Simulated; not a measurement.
Task: ZnRh (CsCl type, space group No. 221) is relaxed with DFT-r²SCAN with PAW potentials. What lattice parameters of the conventional cell result?

Result: a = 2.985 Å.

Space group Pm-3m (CsCl type). The workflow started from a Materials Project entry (that database holds measured and hypothetical structures alike); the Crystallography Open Database copy checked does not list it. With Zn and Rh taken as one species the cell has the higher symmetry Im-3m, so it may be an ordered model of a mixed-site phase. Whether it is the stable phase at ambient conditions was not checked. The cell was relaxed with r²SCAN under the symmetry of its start; whether a distortion lowers the energy is not shown. The run is not spin-polarised.

Potentials: the later of the program's two PAW sets.
